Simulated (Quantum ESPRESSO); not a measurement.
Si4Ge2AlP, input and log of a self-consistent run

Simulated, not a measurement. The program is pw.x of Quantum ESPRESSO 7.5 (plane-wave density functional theory). The cell is made up: 8 atoms on a zincblende/diamond lattice, with randomly drawn elements, strain and displacements, not relaxed. PseudoDojo standard norm-conserving files (v0.5 for PBE, v0.4.1 for LDA and PBEsol) set the functional; there is no spin polarisation, spin-orbit coupling or dispersion term, and the masses in the input are unused placeholders.

Input:

```
&control calculation='scf', pseudo_dir='./dojo.nc.sr.pbe.v0_5.standard.upf', outdir='./o', disk_io='low', tprnfor=.true., tstress=.true. /
&system ibrav=0, nat=8, ntyp=4, nbnd=36, ecutwfc=77.98206166, nosym=.true., tot_charge=0,
 occupations='smearing', smearing='fd', degauss=0.0073498644
/
&electrons conv_thr=7.350e-09, electron_maxstep=60, /
ATOMIC_SPECIES
Al 1.0 Al.upf
Ge 1.0 Ge.upf
P 1.0 P.upf
Si 1.0 Si.upf
CELL_PARAMETERS angstrom
5.8704 -0.0668 0.0125
-0.0668 5.8231 -0.0957
0.0125 -0.0957 5.6855
ATOMIC_POSITIONS angstrom
Si 0.0491 -0.2055 -0.1044
Ge -0.0524 2.7662 2.8226
Si 2.993 -0.2392 2.8594
Ge 2.9538 2.8142 0.0175
Al 1.5449 1.3017 1.2781
Si 1.4349 4.4051 4.2156
P 4.3142 1.3533 4.3315
Si 4.3924 4.2696 1.2965
K_POINTS automatic
6 6 6 1 1 1
```

The log is shortened where brackets say so; the opening notice, blank lines, dates and the lines on written files are dropped, and the path of the files is cut. It prints rydbergs, bohrs and kilobars, and counts compression as positive stress.

```
     Program PWSCF v.7.5
     Parallel version (MPI & OpenMP), running on       4 processor cores
     Number of MPI processes:                 4
     Threads/MPI process:                     1
     [start-up lines left out]
     bravais-lattice index     =            0
     lattice parameter (alat)  =      11.0942  a.u.
     unit-cell volume          =    1311.0180 (a.u.)^3
     number of atoms/cell      =            8
     number of atomic types    =            4
     number of electrons       =        52.00
     number of Kohn-Sham states=           36
     kinetic-energy cutoff     =      77.9821  Ry
     charge density cutoff     =     311.9282  Ry
     scf convergence threshold =      7.3E-09
     mixing beta               =       0.7000
     number of iterations used =            8  plain     mixing
     Exchange-correlation= PBE
                           (   1   4   3   4   0   0   0)
     [axes and pseudopotential details left out]
   Cartesian axes
     site n.     atom                  positions (alat units)
         1        Si     tau(   1) = (   0.0083634  -0.0350038  -0.0177829  )
         2        Ge     tau(   2) = (  -0.0089255   0.4711799   0.4807868  )
         3        Si     tau(   3) = (   0.5098118  -0.0407441   0.4870551  )
         4        Ge     tau(   4) = (   0.5031347   0.4793560   0.0029809  )
         5        Al     tau(   5) = (   0.2631501   0.2217247   0.2177048  )
         6        Si     tau(   6) = (   0.2444133   0.7503415   0.7180631  )
         7        P      tau(   7) = (   0.7348581   0.2305140   0.7378049  )
         8        Si     tau(   8) = (   0.7481783   0.7272612   0.2208390  )
     number of k points=   108  Fermi-Dirac smearing, width (Ry)=  0.0073
     Number of k-points >= 100: set verbosity='high' to print them.
     Dense  grid:   121961 G-vectors     FFT dimensions: (  64,  64,  64)
     Estimated max dynamical RAM per process >     387.36 MB
     Estimated total dynamical RAM >       1.43 GB
     Initial potential from superposition of free atoms
     starting charge      51.9933, renormalised to      52.0000
     Starting wfcs are   42 randomized atomic wfcs
     total cpu time spent up to now is        7.4 secs
     per-process dynamical memory:   336.1 Mb
     Self-consistent Calculation
     iteration #  1     ecut=    77.98 Ry     beta= 0.70
     Davidson diagonalization with overlap
     ethr =  1.00E-02,  avg # of iterations =  3.2
     Threshold (ethr) on eigenvalues was too large:
     Diagonalizing with lowered threshold
     Davidson diagonalization with overlap
     ethr =  3.15E-04,  avg # of iterations =  6.5
     total cpu time spent up to now is       47.4 secs
     total energy              =    -409.47464216 Ry
     estimated scf accuracy    <       0.18127578 Ry
     iteration #  2     ecut=    77.98 Ry     beta= 0.70
     Davidson diagonalization with overlap
     ethr =  3.49E-04,  avg # of iterations =  2.0
     total cpu time spent up to now is       62.4 secs
     total energy              =    -409.47412618 Ry
     estimated scf accuracy    <       0.05458479 Ry
     iteration #  3     ecut=    77.98 Ry     beta= 0.70
     Davidson diagonalization with overlap
     ethr =  1.05E-04,  avg # of iterations =  2.7
     total cpu time spent up to now is       79.2 secs
     total energy              =    -409.48750414 Ry
     estimated scf accuracy    <       0.04217179 Ry
     iteration #  4     ecut=    77.98 Ry     beta= 0.70
     Davidson diagonalization with overlap
     ethr =  8.11E-05,  avg # of iterations =  2.0
     total cpu time spent up to now is       93.6 secs
     total energy              =    -409.49488985 Ry
     estimated scf accuracy    <       0.00140161 Ry
     iteration #  5     ecut=    77.98 Ry     beta= 0.70
     Davidson diagonalization with overlap
     c_bands:  1 eigenvalues not converged
     c_bands:  1 eigenvalues not converged
     ethr =  2.70E-06,  avg # of iterations = 11.4
     total cpu time spent up to now is      117.8 secs
     total energy              =    -409.49532312 Ry
     estimated scf accuracy    <       0.00015510 Ry
     iteration #  6     ecut=    77.98 Ry     beta= 0.70
     Davidson diagonalization with overlap
     ethr =  2.98E-07,  avg # of iterations =  2.1
     total cpu time spent up to now is      132.9 secs
     total energy              =    -409.49535969 Ry
     estimated scf accuracy    <       0.00002582 Ry
     iteration #  7     ecut=    77.98 Ry     beta= 0.70
     Davidson diagonalization with overlap
     ethr =  4.96E-08,  avg # of iterations =  2.0
     total cpu time spent up to now is      147.7 secs
     total energy              =    -409.49536544 Ry
     estimated scf accuracy    <       0.00000284 Ry
     iteration #  8     ecut=    77.98 Ry     beta= 0.70
     Davidson diagonalization with overlap
     ethr =  5.47E-09,  avg # of iterations =  2.1
     total cpu time spent up to now is      162.7 secs
     total energy              =    -409.49536627 Ry
     estimated scf accuracy    <       0.00000021 Ry
     iteration #  9     ecut=    77.98 Ry     beta= 0.70
     Davidson diagonalization with overlap
     ethr =  4.13E-10,  avg # of iterations =  3.4
     total cpu time spent up to now is      179.8 secs
     total energy              =    -409.49536634 Ry
     estimated scf accuracy    <       0.00000002 Ry
     iteration # 10     ecut=    77.98 Ry     beta= 0.70
     Davidson diagonalization with overlap
     ethr =  3.88E-11,  avg # of iterations =  3.3
     total cpu time spent up to now is      196.7 secs
     End of self-consistent calculation
     [lines on levels left out]
!    total energy              =    -409.49536634 Ry
     estimated scf accuracy    <          6.2E-09 Ry
     smearing contrib. (-TS)   =      -0.00280653 Ry
     internal energy E=F+TS    =    -409.49255981 Ry
     The total energy is F=E-TS. E is the sum of the following terms:
     one-electron contribution =    -249.25925708 Ry
     hartree contribution      =     149.83216639 Ry
     xc contribution           =    -105.32160800 Ry
     ewald contribution        =    -204.74386112 Ry
     convergence has been achieved in  10 iterations
     Forces acting on atoms (cartesian axes, Ry/au):
     atom    1 type  4   force =    -0.04149854    0.07220823    0.05395293
     atom    2 type  2   force =     0.02055942    0.00940294   -0.02001162
     atom    3 type  4   force =    -0.00479570    0.04901897   -0.01491793
     atom    4 type  2   force =    -0.02829924    0.03588308   -0.01414875
     atom    5 type  1   force =    -0.03009690   -0.02938892    0.04138372
     atom    6 type  4   force =     0.03078096   -0.08282083   -0.03810004
     atom    7 type  3   force =     0.03213577   -0.04514216   -0.03598296
     atom    8 type  4   force =     0.02121424   -0.00916132    0.02782465
     Total force =     0.184688     Total SCF correction =     0.000207
     Computing stress (Cartesian axis) and pressure
          total   stress  (Ry/bohr**3)                   (kbar)     P=      -51.53
  -0.00038055   0.00002938  -0.00013232          -55.98        4.32      -19.46
   0.00002938  -0.00036463   0.00012905            4.32      -53.64       18.98
  -0.00013232   0.00012905  -0.00030572          -19.46       18.98      -44.97
     init_run     :      6.91s CPU      7.14s WALL (       1 calls)
     electrons    :    188.13s CPU    189.31s WALL (       1 calls)
     forces       :      2.53s CPU      2.56s WALL (       1 calls)
     stress       :      8.79s CPU      9.11s WALL (       1 calls)
     [timing details left out]
     PWSCF        :   3m26.75s CPU   3m28.60s WALL
     JOB DONE.
```

In other units: free energy -5571.468 eV for the cell, pressure -5.15 GPa, largest force component 2.129 eV/Å. A rerun of the same cell at another strain at 1347 eV and a 8 x 8 x 8 mesh moved values by no more than 0.002 eV in energy, 0.02 GPa in stress and 0.005 eV/Å in force.